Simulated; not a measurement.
An input (plane waves, PAW) for rocksalt-structured ThS that has something wrong with it:

```yaml
crystal:
  lattice:
    - [0.0, 2.8256976211, 2.8256976211]
    - [2.8256976211, 0.0, 2.8256976211]
    - [2.8256976211, 2.8256976211, 0.0]
  atoms:
    - { symbol: Th, position: [0.5, 0.5, 0.5] }
    - { symbol: S, position: [0.0, 0.0, 0.0] }
basis:
  ecutwfc: 420
  ecutrho_ratio: 4
kpoints:
  mp_grid: { grid: [10, 10, 10] }
hamiltonian:
  xc: pbesol
scf:
  occupations: { method: gaussian, width: 0.05 }
  mixing: { algorithm: anderson, beta: 1.5, ndim: 1, preconditioner: none }
  max_iter: 75
output:
  forces: true
  stress: true
```

Launched as:
```sh
dft run input.yaml --threads 4 --pin off --max-ram 4096MiB --backend cpu --events-out ev --progress --plain --runs-dir out
```

Question: What is wrong with it?

Answer: Mixing far too strong. Against the sound input: scf.mixing: {"algorithm": "anderson", "beta": 1.5, "ndim": 1, "preconditioner": "none"} (the cap on iterations is only a precaution).

What the program printed:

```
Error: invalid value for `scf.mixing.beta`: must be finite and in (0, 1]; got 1.5
```

The input was refused before any iteration.  The run before the change (PBEsol, 420 eV, 10×10×10 mesh) gave:

```tsv
run	P (GPa)	gap on the mesh (eV)	cell moment (μB)	largest force component (eV/Å)
sound	0.1	metal	–	0.000
```

The start was a prototype's sites filled with these elements; the Crystallography Open Database holds the compound in this structure.
